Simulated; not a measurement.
**What DFT gives for ZnCS2**

```
Zn C S
1.0
     1.67686    2.90440    0.00000
    -1.67686    2.90440    0.00000
    -1.67686    0.96813    6.54195
Zn C S
1 1 2
Direct
  0.15270 0.69460 0.45810
  0.00000 0.00000 0.00000
  0.27030 0.45940 0.81090
  0.73240 0.53520 0.19720
```

The numbers come from plane-wave PAW DFT: r2SCAN, no spin polarisation, 500 eV, 9×9×9 Γ-centred k points, fermi-dirac occupations (width 0.0499 eV). Nothing was relaxed.

Q: What do density and ELF say about some of the short contacts?

A: C–S at 2.30 Å: least valence density 0.48 e/Å³ and ELF 0.59 there. Zn–S at 2.31 Å: least valence density 0.51 e/Å³ and ELF 0.37 there. Both are smooth PAW fields, read partly inside the augmentation spheres.

Q: What is the formation energy?

A: 1.10 eV an atom against the elements' usual phases (free molecules for gases, crystals otherwise, with no correction for O₂ or N₂), so at this geometry it isn't bound against them. Relaxing would lower it.

Q: Which orbitals make up the band edges?

A: Within 0.7 eV of the edges, the states project mainly on S p (70 %) and C s (19 %) below the gap and on C p (31 %), S p (21 %) and Zn s (21 %) above it.

Q: Where is the largest force?

A: The largest is on S4: 2.14 eV/Å, components (0.00, 0.00, 2.14). It makes 124° with the line to a nearest neighbour, C2 at 2.33 Å.

Q: Is there a gap, and of what kind?

A: The gap is 0.20 eV, indirect (the least direct gap found is 0.57 eV).

Q: What does the stress say?

A: The pressure is -4.5 GPa (compression positive), so with the atoms held at these fractions the cell would first shrink; the forces are large, so a full relaxation may end otherwise. The principal stresses -12.5, -0.5, -0.5 GPa differ, so its shape would change too.

Origin: a known structure type with other elements, at an estimated volume, so it need not be a known compound. Caveats: atoms or cell far from equilibrium.

The run behind this (4 atoms in its input) took 62 s of wall time on one thread (processor not recorded). The program was a development build.
